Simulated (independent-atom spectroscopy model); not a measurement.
**CdIn₂Te₄: electron backscattering and penetration**

Material: CdIn₂Te₄, density 5.929 g/cm³ (from a cell in the Crystallography Open Database). Simulated by single-scattering Monte Carlo in a thick homogeneous target (6000 tracks per energy, so values carry statistical noise): Dirac partial-wave elastic cross sections of free atoms and continuous slowing down by the Joy-Luo formula, without straggling or secondary electrons. Tracks are followed down to 3 % of the beam energy or 100 eV, whichever is larger.

Beam tilt 0° from the normal.

```csv
beam (keV),backscatter coefficient,mean exit energy / beam energy,depth holding 99 % of tracks (nm),median deposition depth (nm),radius holding 90 % of exits (nm)
5,0.40,0.73,200,56,93
25,0.40,0.74,2300,690,1300
50,0.43,0.74,7200,2100,4100
```

Run: 2.7 s of CPU time on 1 thread of Intel(R) Xeon(R) Processor @ 2.60GHz (shared host), peak memory 0.87 GiB.
